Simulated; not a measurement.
Candidates compared on computed values. The figure of merit zT = S²σT/(κ_e + κ_L) asks for a large power factor and a small lattice thermal conductivity.

The reference row is GaAs. n-type doping of 3e19 cm⁻³, T = 300 K, cubic crystals. Assumed for all rows: τ = 5 fs, κ_L = 2 times the amorphous limit, Lorenz number 2.0×10⁻⁸ WΩ/K².

Methods, by column: gap, Seebeck coefficient, power factor at 10 fs: PBEsol with spin–orbit coupling, rigid bands, constant relaxation time, 300 K; conductivity mass, dilute limit: PBEsol with spin–orbit coupling, conductivity mass at 300 K from full bands, harmonic mean over directions; summed sound speed, volume per atom: r²SCAN, elastic tensor and relaxed cell. Band-transport values of all rows: cell and atoms relaxed with PBEsol.

Runs started from generated or typed cells of the structure named: AlP (for some of its values); MgSe (zinc blende) (for some of its values); AlSb (for some of its values); GaAs (for some of its values); ZnS (for some of its values); BP (for some of its values); AlAs (for some of its values); GaP (for some of its values); Si (for some of its values). No claim is made that these are known or stable phases: MgSe (zinc blende). Spin–orbit coupling is left out unless named.

```tsv
crystal	E_g (eV)	S (μV/K)	power factor at 10 fs (μW/(cm·K²))	conductivity mass, dilute limit (mₑ)	v_l + 2v_t (km/s)	V (Å³/atom)
AlP (zinc blende)	1.43	−177	7.79	0.33	17.6	20.56
MgSe (zinc blende)	2.39	−59	1.39	0.19	9.4	26.29
AlSb (zinc blende)	0.93	−235	12.6	0.36	10.4	29.46
GaAs (zinc blende), reference	0.32	−70	3.86	–	11.1	22.74
ZnS (zinc blende)	2.07	−56	1.27	0.18	11.4	19.56
AgBr (rock salt)	0.42	−57	1.39	–	5.5	24.20
BaO (rock salt)	1.80	−228	8.73	0.50	9.6	21.30
AgI (zinc blende)	0.97	−51	1.11	0.16	4.5	35.55
BP (zinc blende)	1.10	−245	15.3	0.33	26.9	11.67
AlAs (zinc blende)	1.25	−177	7.94	0.33	13.0	22.88
GaP (zinc blende)	1.43	−241	14.0	0.35	13.8	20.25
Si (diamond type)	0.45	−220	14.2	–	19.9	20.17
```

Model: power factor = value at 10 fs × τ/10 fs; σ = power factor/S²; κ = 2 × 0.5567 (v_l + 2v_t)/V^(2/3) + LσT, with LσT = 6.0×10⁻⁴ σ; zT = 0.03 × power factor/κ in these units.

### Question
Work out power factor, σ, κ and zT for AlSb.

### Answer

1. power factor: 12.6 × 5/10 = 6.300 μW/(cm·K²)
2. σ = 10⁶ × 6.300/(−235)² = 114.1 S/cm
3. κ = 2 × 0.5567 × 10.4/29.46^(2/3) + 6.0×10⁻⁴ × 114.1 = 1.282 W/(m·K)
4. zT = 0.03 × 6.300/1.282 = 0.15

### Question
Rank all rows by zT, highest first.

### Answer
The same steps for every row:

```csv
crystal,power factor (μW/(cm·K²)),σ (S/cm),κ total (W/(m·K)),zT
AlP (zinc blende),3.895,124.3,2.686,0.044
MgSe (zinc blende),0.6950,200,1.304,0.016
AlSb (zinc blende),6.300,114.1,1.282,0.15
"GaAs (zinc blende), reference",1.930,393.9,1.776,0.033
ZnS (zinc blende),0.6350,202.5,1.870,0.010
AgBr (rock salt),0.6950,213.9,0.860,0.024
BaO (rock salt),4.365,83.97,1.441,0.091
AgI (zinc blende),0.5550,213.4,0.591,0.028
BP (zinc blende),7.650,127.4,5.898,0.039
AlAs (zinc blende),3.970,126.7,1.872,0.064
GaP (zinc blende),7.000,120.5,2.140,0.098
Si (diamond type),7.100,146.7,3.078,0.069
```

In order of zT, highest first: AlSb (0.15 ± 0.026), GaP (0.098 ± 0.018) ≈ BaO (0.091 ± 0.016), Si (0.069 ± 0.012) ≈ AlAs (0.064 ± 0.011), AlP (0.044 ± 0.0078) ≈ BP (0.039 ± 0.0071) ≈ GaAs (0.033 ± 0.0055) ≈ AgI (0.028 ± 0.0044) ≈ AgBr (0.024 ± 0.0040), MgSe (zinc blende) (0.016 ± 0.0027), ZnS (0.010 ± 0.0018). The ± follows from allowances picked for this note (Seebeck coefficient 5 %, power factor at 10 fs 15 %, summed sound speed 3 %, volume per atom 1 %, 10 % for the model), carried to first order and added in quadrature; ≈ joins neighbours closer than their two ± added in quadrature. 6 of the 11 others clearly beat the reference on this figure.

### Question
How does power factor vary with conductivity mass, dilute limit across these crystals?

### Answer
It tends to rise with it (rank correlation 0.76 over 9 rows). At equal τ and density, conductivity goes as 1/m, which favours light carriers. But at this doping a single light valley is degenerate, and its small density of states lowers S² by more than the light mass raises the conductivity. Many valleys raise S without a heavier conductivity mass.

τ and κ_L are assumptions, so zT ranks band structures and softness and predicts no measured value: such a κ_L supposes heavy alloying or nanostructuring, and stiff single crystals conduct many times more. Whether the doping can be reached is untested. Where several phases of a formula are at hand, those over 0.1 eV/atom above the lowest were not drawn (by r²SCAN where it compared them, else by the largest value; a layered or molecular lowest phase counts only with a dispersion term); other phases could lie lower still. The rows are a sample and no shortlist: familiar crystals first, some related and some not, whatever their agreement with measurement; tables with many equal figures were not kept. Limits of the draw: cubic crystals, gap of 0.15 to 3.5 eV, |S| over 40 μV/K, heavy elements only with spin–orbit coupling; no unfamiliar magnets, and cubic perovskites only if shown or known to be stable. As a rule kept out of such tables: 4f compounds, open-shell compounds run without a Hubbard term, cells found unstable in the tests at hand, cells close to a higher symmetry, and runs set to a pressure or over 12 % in volume from the crystal's fullest run. A dash marks a value that is not given here.
